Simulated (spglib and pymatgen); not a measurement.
## BAsO$_{4}$ structure problem

This cell was written in a non-standard basis with a shifted origin.

```
BAsO4
1.0
    1.29617    -6.15941     0.85756
   -2.55128     2.30117    -3.14395
   -1.90135     1.79969    -7.72815
As B O
1 1 4
Direct
  0.61595   0.97996   0.89388
  0.36595   0.47996   0.39388
  0.47203   0.37382   0.32947
  0.32428   0.94950   0.77659
  0.64258   0.48034   0.01117
  0.02491   0.11618   0.45829
```

Question: Reduce this cell to its standard setting and name the space group.

Answer: Tetragonal, point group -4, Pearson symbol tI12; the primitive cell holds 6 atoms. Sites, in one of the equivalent choices of origin:

Space group I-4 (No. 82); a = b = 4.4919 Å, c = 6.8119 Å, α = β = γ = 90.00°

```tsv
atom	site	symmetry	x	y	z
B	2d	-4..	0.5000	0.0000	0.2500
As	2a	-4..	0.0000	0.0000	0.0000
O	8g	1	0.3409	0.2236	0.3675
```

Structure: Materials Project mp-3277, relaxed with DFT. By spglib and pymatgen, symprec 0.01 Å.
